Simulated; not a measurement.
A starting guess for C:

```yaml
crystal:
  lattice:
    - [-1.26500, 1.26500, 4.40000]
    - [1.26500, -1.26500, 4.40000]
    - [1.26500, 1.26500, -4.40000]
  atoms:
    - { symbol: C, position: [0.41650, 0.41650, 0.00000] }
    - { symbol: C, position: [0.16650, 0.66650, 0.50000] }
    - { symbol: C, position: [0.33350, 0.83350, 0.50000] }
    - { symbol: C, position: [0.58350, 0.58350, 0.00000] }
```

Task: What pressure and largest force component does plane-wave PAW PBE find here?

Result: -5.9 GPa and 1.88 eV/Å.

Task: Cell and atoms are relaxed under the start's symmetry. What changes?

Result: The volume shrinks by 1.1 % and the energy changes by -27 meV/atom; space group I4_1/amd. Structure at the end of this first relaxation, on a 13×13×13 k-mesh:
```yaml
crystal:
  lattice:
    - [-1.26821, 1.26821, 4.33061]
    - [1.26821, -1.26821, 4.33061]
    - [1.26821, 1.26821, -4.33061]
  atoms:
    - { symbol: C, position: [0.41385, 0.41385, 0.00000] }
    - { symbol: C, position: [0.16385, 0.66385, 0.50000] }
    - { symbol: C, position: [0.33615, 0.83615, 0.50000] }
    - { symbol: C, position: [0.58615, 0.58615, 0.00000] }
```

The start of the workflow was typed in or built on a structure type; the Crystallography Open Database files this formula in space group No. 141, but the cells were not matched. It is not the phase usual at ambient conditions (space group No. 194, 227). Symmetry was held in the PBE relaxation; whether a distortion lowers the energy is not shown.

Potentials: the later of the program's two PAW sets.
